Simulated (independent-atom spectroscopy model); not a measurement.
## Microprobe k-ratios of CoSi

Material: CoSi, density 6.613 g/cm³ (from a cell in the Crystallography Open Database). Simulated microprobe data: single-scattering Monte Carlo (8000 tracks, Dirac elastic cross sections, Joy-Luo stopping), k-ratios against notional pure-element standards, absorption on the way out, no fluorescence or Coster-Kronig feeding. H to Be give no line.

Beam 25 keV at normal incidence, take-off angle 52.5°.

```tsv
line	mass share (%)	k-ratio	k / mass fraction	escaping fraction	mean depth (nm)
Co Kα	67.7	0.645	0.95	0.97	540
Si Kα	32.3	0.187	0.58	0.44	650
```

Run: 0.95 s of CPU time on 1 thread of Intel(R) Xeon(R) Processor @ 2.60GHz (shared host), peak memory 0.87 GiB. The time includes the standards where they had not yet been cached.
